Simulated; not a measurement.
Mn (fcc (Cu type)), relaxed with PBEsol (plane waves, PAW): a = b = c = 3.460 Å, α = β = γ = 90.00°.

Q: The same phase is relaxed and computed with LDA in the same code. What is the cell now?

A: a = 3.4290 Å, b = 3.4290 Å, c = 3.4290 Å, α = 90.00°, β = 90.00°, γ = 90.00°.

Not the usual ambient phase: Mn, fcc (Cu type). Began spin-polarised and lost the moments: Mn, fcc (Cu type) with PBEsol; Mn, fcc (Cu type) with LDA. All cells were relaxed under the symmetry of their starts (and spin orders); stability against distortions was not tested throughout.

Potentials: the later of the program's two PAW sets.

The program is a plane-wave DFT code.
